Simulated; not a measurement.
Problem. Write an input for a single-point calculation of AcTl3 with PBEsol (scalar-relativistic), a cutoff of 600 eV (density cutoff 5 times that), a Γ-centred 8×8×8 mesh and Gaussian smearing of 0.05 eV, without spin polarisation. Forces, stress and eigenvalues are wanted. The structure:
```
Ac Tl
1.0
     0.0000000000    4.0512773495    4.0512773495
     4.0512773495    0.0000000000    4.0512773495
     4.0512773495    4.0512773495    0.0000000000
Ac Tl
1 3
Direct
  0.0000000000 0.0000000000 0.0000000000
  0.5000000000 0.5000000000 0.5000000000
  0.2500000000 0.2500000000 0.2500000000
  0.7500000000 0.7500000000 0.7500000000
```

Solution. 
```yaml
crystal:
  lattice:
    - [0.0, 4.0512773495, 4.0512773495]
    - [4.0512773495, 0.0, 4.0512773495]
    - [4.0512773495, 4.0512773495, 0.0]
  atoms:
    - { symbol: Ac, position: [0.0, 0.0, 0.0] }
    - { symbol: Tl, position: [0.5, 0.5, 0.5] }
    - { symbol: Tl, position: [0.25, 0.25, 0.25] }
    - { symbol: Tl, position: [0.75, 0.75, 0.75] }
basis:
  ecutwfc: 600
  ecutrho_ratio: 5
kpoints:
  mp_grid: { grid: [8, 8, 8] }
hamiltonian:
  xc: pbesol
scf:
  occupations: { method: gaussian, width: 0.05 }
output:
  forces: true
  stress: true
  eigenvalues: true
```

Run as written, it has 60 valence electrons, 4477 plane waves at Γ, 48 symmetry operations and 29 irreducible k-points; it took 7 SCF iterations in all. It took about 15 core-seconds on a shared host.

The structure was built from a prototype; whether the compound forms in it isn't claimed.
